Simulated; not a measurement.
A run. Input:

Input:
```yaml
crystal:
  lattice:
    - [6.5719363463, 1.5876576445, 0.0]
    - [-6.5719363463, 1.5876576445, 0.0]
    - [-2.202414245, 0.0, 5.2300183272]
  atoms:
    - { symbol: S, position: [0.8581061499, 0.1418938501, 0.1772820584] }
    - { symbol: S, position: [0.392583156, 0.607416844, 0.7107687422] }
    - { symbol: S, position: [0.607416844, 0.392583156, 0.2892312578] }
    - { symbol: S, position: [0.1418938501, 0.8581061499, 0.8227179416] }
    - { symbol: W, position: [0.2436387445, 0.7563612555, 0.2952430925] }
    - { symbol: W, position: [0.7563612555, 0.2436387445, 0.7047569075] }
kpoints:
  mp_grid: { grid: [13, 13, 8] }
basis: { xc_grid: 2 }
hamiltonian:
  xc: pbesol
  pseudopotentials: { paw: { folder: ./paw }, kind: paw }
scf:
  occupations: { method: gaussian, width: 0.05 }
relax:
  f_tol: 0.002
  max_steps: 60
  cell: { stress_tol: 0.015 }
output: { eigenvalues: true }
```

Output (shortened):

```
basis.fft_grid_basis auto: the FFT boxes are laid along the combinations [[1, 1, 0], [0, 1, 0], [0, 0, 1]] of the cell's own vectors, 3.175, 6.761 and 5.675 Å …
Pseudopotential: S, paw, valence charge 6
Pseudopotential: W, paw, valence charge 14
Functional definition: PBEsol
Crystal: 6 atoms, lattice volume = 109.140 Å³
Basis set: ecut = 420 eV, 2157 PW (Γ), FFT grids on a1+a2, a2, a3, exchange–correlation on 48×96×80 points (8 copies of the dense FFT grid, shifted against one another)
Bands: 32, of which v1, the nominal top of the filled ones, is band 26 counted from 1 (25 counted from 0)
Symmetry: 4 space group operations
Space group: C2/m (ITA 12), of the structure as read, at distance tolerance 4.8e-5 Å
k-points: 371 of 1352
SCF 1 converged in 10 iterations: F = -24059.047072 eV  dr2 = 1.34e-8
relax step   1: F+E_penalty+E_count = -24059.04707242 eV  Δ(F+E_penalty+E_count) = +0.000e0 eV  max|allowed force component| = 4.930e-2 eV/Å  Δτ_max = 0.0000 Å  P = +0.061 GPa  Ω = 109.140 Å³  (10 SCF iters, dr2 threshold 1.00e-7 eV, accepted)
Crystal: 6 atoms, lattice volume = 109.864 Å³
Basis set: ecut = 420 eV, 2169 PW (Γ), FFT grids on a1+a2, a2, a3, exchange–correlation on 48×96×80 points (8 copies of the dense FFT grid, shifted against one another)
SCF 2 converged in 5 iterations: F = -24059.046513 eV  dr2 = 9.39e-8
relax step   2: F+E_penalty+E_count = -24059.04651300 eV  Δ(F+E_penalty+E_count) = +5.594e-4 eV  max|allowed force component| = 8.624e-2 eV/Å  Δτ_max = 0.0092 Å  P = -0.305 GPa  Ω = 109.864 Å³  energy of the carried Pulay correction = -2.185e-4 eV  (5 SCF …
Crystal: 6 atoms, lattice volume = 109.230 Å³
Basis set: ecut = 420 eV, 2163 PW (Γ), FFT grids on a1+a2, a2, a3, exchange–correlation on 48×96×80 points (8 copies of the dense FFT grid, shifted against one another)
SCF 3 converged in 9 iterations: F = -24059.048113 eV  dr2 = 3.94e-13
relax step   3: F+E_penalty+E_count = -24059.04811251 eV  Δ(F+E_penalty+E_count) = -1.040e-3 eV  max|allowed force component| = 9.917e-3 eV/Å  Δτ_max = 0.0025 Å  P = +0.029 GPa  Ω = 109.230 Å³  energy of the carried Pulay correction = -2.733e-5 eV  (9 SCF iters, accepted)
Crystal: 6 atoms, lattice volume = 109.125 Å³
Basis set: ecut = 420 eV, 2159 PW (Γ), FFT grids on a1+a2, a2, a3, exchange–correlation on 48×96×80 points (8 copies of the dense FFT grid, shifted against one another)
SCF 4 converged in 5 iterations: F = -24059.048255 eV  dr2 = 3.22e-9
relax step   4: F+E_penalty+E_count = -24059.04825495 eV  Δ(F+E_penalty+E_count) = -1.424e-4 eV  max|allowed force component| = 9.898e-3 eV/Å  Δτ_max = 0.0034 Å  P = -0.058 GPa  Ω = 109.125 Å³  energy of the carried Pulay correction = +4.362e-6 eV  (5 SCF …
Crystal: 6 atoms, lattice volume = 108.902 Å³
Basis set: ecut = 420 eV, 2155 PW (Γ), FFT grids on a1+a2, a2, a3, exchange–correlation on 48×96×80 points (8 copies of the dense FFT grid, shifted against one another)
SCF 5 converged in 6 iterations: F = -24059.048416 eV  dr2 = 9.76e-10
relax step   5: F+E_penalty+E_count = -24059.04841626 eV  Δ(F+E_penalty+E_count) = -1.613e-4 eV  max|allowed force component| = 4.999e-3 eV/Å  Δτ_max = 0.0052 Å  P = -0.037 GPa  Ω = 108.902 Å³  energy of the carried Pulay correction = +7.204e-5 eV  (6 SCF …
Crystal: 6 atoms, lattice volume = 108.951 Å³
SCF 6 converged in 5 iterations: F = -24059.048427 eV  dr2 = 1.58e-9
relax step   6: F+E_penalty+E_count = -24059.04842667 eV  Δ(F+E_penalty+E_count) = -1.040e-5 eV  max|allowed force component| = 3.451e-3 eV/Å  Δτ_max = 0.0026 Å  P = -0.029 GPa  Ω = 108.951 Å³  energy of the carried Pulay correction = +5.718e-5 eV  (5 SCF …
Crystal: 6 atoms, lattice volume = 108.917 Å³
SCF 7 converged in 5 iterations: F = -24059.048448 eV  dr2 = 9.59e-10
relax step   7: F+E_penalty+E_count = -24059.04844771 eV  Δ(F+E_penalty+E_count) = -2.104e-5 eV  max|allowed force component| = 7.344e-4 eV/Å  Δτ_max = 0.0022 Å  P = +0.002 GPa  Ω = 108.917 Å³  energy of the carried Pulay correction = +6.765e-5 eV  (5 SCF …
Crystal: 6 atoms, lattice volume = 108.917 Å³
Basis set: ecut = 420 eV, 2155 PW (Γ), FFT grids on a1+a2, a2, a3, exchange–correlation on 48×90×80 points (8 copies of the dense FFT grid, shifted against one another)
SCF 8 converged in 7 iterations: F = -24059.048387 eV  dr2 = 3.91e-13
relax step   8: F+E_penalty+E_count = -24059.04838683 eV  Δ(F+E_penalty+E_count) = +6.088e-5 eV  max|allowed force component| = 7.212e-4 eV/Å  Δτ_max = 0.0000 Å  P = +0.002 GPa  Ω = 108.917 Å³  stress off target by 5.30e-3 GPa  SCF on the basis re-selected at …
SCF converged after 7 iterations
Free energy (F): -24059.048387 eV
Harris-Foulkes:  -24059.048387 eV  (|F-HF|=0.00e0)
Internal energy: -24059.046012 eV  (E = F + TS)
E sigma→0 (E₀):  -24059.047199 eV
Entropy (-TS):   -0.002375 eV (-0.396 meV/atom)
Fermi energy:    10.760113 eV
--- Per-component energies (eV) ---
  E_band       = -398.414370
  E_kinetic    = 1268.385488
  E_local      = -3459.663534  (includes V_loc(G=0)·N_el)
  E_nonlocal   = 93.786542
  E_hartree    = 1430.024731
  E_xc         = -884.622844
  E_vxc        = -793.656939  (∫ρ·V_xc dr)
  E_paw        = -19271.486742  (= ΣΔE_a)
  E_vpaw       = -367.315711  (= ΣTr[D̂ρ^β])
  E_aug_tail   = 0.000307  (compensation charges beyond the density's cutoff)
  E_ewald      = -3236.161473
  E_core_change = 0.691513  (= ΣΔE_core)
  E_smearing   = -0.002375  (= −TS)
  E_closure    = 0.000000  (closes the sum)
  Σ components = -24059.048387   (vs F -24059.048387, Δ=0.00e0)
--- Forces (eV/Å), atoms counted from 1 ---
  atom   1  S      0.00021157     0.00000000    -0.00040697
  atom   2  S      0.00002232     0.00000000    -0.00066034
  atom   3  S     -0.00002232     0.00000000     0.00066034
  atom   4  S     -0.00021157     0.00000000     0.00040697
  atom   5  W      0.00072123     0.00000000     0.00007646
  atom   6  W     -0.00072123     0.00000000    -0.00007646
  max |Σ_I F_I| component: 1.08e-19 eV/Å
--- Stress (GPa, compression-positive) ---
       -0.000741       0.000000      -0.003940
        0.000000       0.002542       0.000000
       -0.003940       0.000000       0.002734
  P = ⅓ Tr σ = 0.0015 GPa (0.015 kbar)
--- Band table (eV; the first three rows and the last of 371) ---
  k-point 0: bands = ["-63.3934", "-63.3399", "-27.9096", "-27.7075", "-27.6762", "-27.5138", "-27.4921", "-27.3032", "-4.2142", "-2.5458", "-1.9081", "-1.6885", "3.8694", "3.9311", "5.4316", "5.9104", "6.9398", "7.0646", "7.5311", "8.4718", "8.8435", …
  k-point 1: bands = ["-63.3933", "-63.3400", "-27.9051", "-27.7069", "-27.6761", "-27.5145", "-27.4928", "-27.3075", "-4.1459", "-2.5754", "-1.9640", "-1.7209", "3.7553", "4.2201", "5.2550", "6.2034", "6.9569", "7.1157", "7.3835", "8.3615", "8.8455", …
  k-point 2: bands = ["-63.3931", "-63.3402", "-27.8940", "-27.7054", "-27.6761", "-27.5161", "-27.4944", "-27.3182", "-3.9478", "-2.6794", "-2.1340", "-1.7640", "3.8573", "4.4456", "5.3318", "6.3378", "7.0085", "7.1725", "7.2416", "8.2470", "8.8033", …
  k-point 370: bands = ["-63.3933", "-63.3400", "-27.9052", "-27.7069", "-27.6762", "-27.5145", "-27.4928", "-27.3075", "-3.9152", "-2.7709", "-2.0383", "-1.9148", "3.9977", "5.0270", "5.5754", "6.1087", "7.0000", "7.0291", "7.1541", "7.5299", "8.1709", …
--- Relaxed structure (7 steps of the walk, 6 accepted, 1 SCFs on fresh bases) ---
  F+E_penalty+E_count = -24059.04838683 eV   max|allowed force component| = 7.212e-4 eV/Å   (the final SCF, on the basis selected at the relaxed cell)
  cell:  # Å, volume = 108.9167 Å³
    - [6.516730141448395, 1.5931309321072693, 0.006556762357509925]
    - [-6.516730141448395, 1.5931309321072693, -0.006556762357509923]
    - [-2.178695372652401, 2.9410895980457834e-18, 5.243263817217822]
  atoms:
    - { symbol: S, position: [0.8582440594939572, 0.14175594050604265, 0.1758104727012286] }
    - { symbol: S, position: [0.39300189020458026, 0.6069981097954196, 0.7090505211096252] }
    - { symbol: S, position: [0.6069981097954196, 0.3930018902045803, 0.2909494788903746] }
    - { symbol: S, position: [0.1417559405060427, 0.8582440594939571, 0.8241895272987714] }
    - { symbol: W, position: [0.24374615268381217, 0.7562538473161878, 0.2953035579391007] }
    - { symbol: W, position: [0.7562538473161878, 0.24374615268381217, 0.7046964420608993] }
```

Cost: roughly 7 core-minutes on shared cores.

The start of the workflow was typed in or built on a structure type; neither database checked (COD, Materials Project) lists it. It is not the phase usual at ambient conditions (space group No. 194). Symmetry was held in the PBEsol relaxation; its stability against distortions is not shown here. No spin polarisation was allowed. A crystal of weakly bound layers computed without a dispersion correction: the cell and the soft elastic constants depend strongly on that. Scalar-relativistic: spin–orbit coupling is off unless named, which matters more the heavier the elements.

Potentials: the earlier of the program's two PAW sets. The files were generated under PBE; for other functionals the program regenerates the frozen cores, and for LDA and PBEsol the local potential too.

The program is a plane-wave DFT code.
